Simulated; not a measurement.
Phonons of a relaxed structure of CdSe by density-functional perturbation theory (low response-accuracy setting, no LO–TO term) at the zone centre. The numbers are results of PBE (plane waves to 420 eV, PAW, scalar-relativistic), not measurements. Γ-centred k-mesh 8×8×2, Fermi–Dirac smearing 0.05 eV. The values are rounded to 5 cm⁻¹; in metals and narrow-gap cells they move by 10 % and more with mesh and smearing.

```cif
data_Cd6Se6
_chemical_formula_sum 'Cd6 Se6'
_space_group_name_H-M_alt 'P 1'
_space_group_IT_number 1
_cell_length_a 4.38132
_cell_length_b 4.38132
_cell_length_c 21.46165
_cell_angle_alpha 90.000
_cell_angle_beta 90.000
_cell_angle_gamma 120.000
loop_
_space_group_symop_operation_xyz
  'x, y, z'
loop_
_atom_site_label
_atom_site_type_symbol
_atom_site_fract_x
_atom_site_fract_y
_atom_site_fract_z
_atom_site_occupancy
Cd1 Cd 0.00000 0.00000 0.99978 1
Cd2 Cd 0.00000 0.00000 0.49978 1
Cd3 Cd 0.66667 0.33333 0.83316 1
Cd4 Cd 0.33333 0.66667 0.33316 1
Cd5 Cd 0.66667 0.33333 0.16654 1
Cd6 Cd 0.33333 0.66667 0.66654 1
Se1 Se 0.00000 0.00000 0.87462 1
Se2 Se 0.00000 0.00000 0.37462 1
Se3 Se 0.66667 0.33333 0.70811 1
Se4 Se 0.33333 0.66667 0.20811 1
Se5 Se 0.66667 0.33333 0.04149 1
Se6 Se 0.33333 0.66667 0.54149 1
```

Space group P6₃mc (No. 186), AFLOW prototype AB_hP12_186_a2b_a2b (B6, as in SiC).

```tsv
q	wavenumbers (cm⁻¹; i marks imaginary)
Γ	0 (×3), 20 (×4), 30 (×2), 35 (×4), 55 (×2), 100 (×2), 120, 155 (×7), 160 (×6), 175, 180 (×2), 190 (×2)
```

No instability shows at these points (nothing beyond 15i cm⁻¹, the threshold used here). Other wavevectors were not sampled, so this does not prove stability.

No spin polarisation in the result.

The first start was generated by placing the elements on the sites of a structure type. This is a hypothetical 6H stacking of CdSe. The well-known wurtzite form has the same space group, P6₃mc (No. 186), but a different stacking, with four atoms per cell instead of twelve.
